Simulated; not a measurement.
NbP:
```yaml
crystal:
  lattice:
    - [-1.65178, 1.65178, 5.61467]
    - [1.65178, -1.65178, 5.61467]
    - [1.65178, 1.65178, -5.61467]
  atoms:
    - { symbol: Nb, position: [0.00021, 0.00021, 0.00000] }
    - { symbol: Nb, position: [0.75021, 0.25021, 0.50000] }
    - { symbol: P, position: [0.58242, 0.58242, 0.00000] }
    - { symbol: P, position: [0.33242, 0.83242, 0.50000] }
```

Relaxed with LDA.

Task: Decompose the optical modes at the zone centre into irreducible representations, and say which are infrared and Raman allowed.

Result: Point group 4mm: Γ_opt = A1 + 2B1 + 3E. Infrared: A1, E. Raman: A1, B1, E.

Task: Assign frequencies (DFPT, LDA in a plane-wave PAW code).

Result: E 190, B1 260, E 337, A1 380, E 381, B1 395 cm⁻¹.

Subscripts of B labels follow the axes of the standard setting.

Space group I4_1md. Symmetry was held in the LDA relaxation; of distortions, only those at the zone centre were tested. No spin polarisation was allowed. A small band overlap can be real or an error of a semilocal functional. As this level gives no gap, phonon frequencies hold no LO–TO term and depend on the k-mesh and smearing (Fermi–Dirac, 0.1 eV here).

Potentials: the earlier of the program's two PAW sets. The files were generated under PBE; for other functionals the program regenerates the frozen cores, and for LDA and PBEsol the local potential too.
